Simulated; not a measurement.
TePb$_{2}$Se:
```yaml
crystal:
  lattice:
    - [2.19566, 1.26767, 7.16069]
    - [-2.19566, 1.26767, 7.16069]
    - [0.00000, -2.53533, 7.16069]
  atoms:
    - { symbol: Te, position: [0.50000, 0.50000, 0.50000] }
    - { symbol: Pb, position: [0.74438, 0.74438, 0.74438] }
    - { symbol: Pb, position: [0.25562, 0.25562, 0.25562] }
    - { symbol: Se, position: [0.00000, 0.00000, 0.00000] }
```

Relaxed with LDA. Special points in fractions of this cell's reciprocal vectors: Γ (0.000, 0.000, 0.000); T (0.500, 0.500, 0.500); H2 (0.812, 0.188, 0.500); H0 (0.500, -0.188, 0.188); L (0.500, 0.000, 0.000); S0 (0.344, -0.344, 0.000); S2 (0.656, 0.000, 0.344); F (0.500, 0.000, 0.500).

List the band energies nearest the valence-band maximum at these points for the unnamed program at the LDA level (PAW).

In eV from the valence-band maximum; about four levels below and three above (degenerate sets whole), none deeper than 8.9 eV; points with the same levels are listed once.

```tsv
k	below	above
Γ	-1.73 -0.99 -0.99 0.00	0.39 1.31 1.31
T	-1.14 -1.14 -1.09 -0.83	2.00 2.25 2.46 2.46
H2	-2.98 -2.72 -1.49 -1.46	2.16 2.41 3.34
L	-2.85 -2.23 -2.18 -2.12	3.00 3.04 3.43
S0	-3.46 -2.39 -2.03 -0.67	1.39 2.90 3.21
F	-3.22 -1.26 -1.20 0.00	0.32 1.34 1.35
```

Space group R-3m. The first step of the workflow began from a Materials Project structure, measured or hypothetical; the Crystallography Open Database copy checked does not list it. With Te and Se taken as one species the cell has the higher symmetry Fm-3m, so it may be an ordered model of a mixed-site phase. Whether it is the stable phase at ambient conditions was not checked. The cell was relaxed with LDA under the symmetry of its start; of distortions, only those at the zone centre were tested. Scalar-relativistic: spin–orbit coupling is off unless named, which matters more the heavier the elements.

Potentials: the later of the program's two PAW sets.
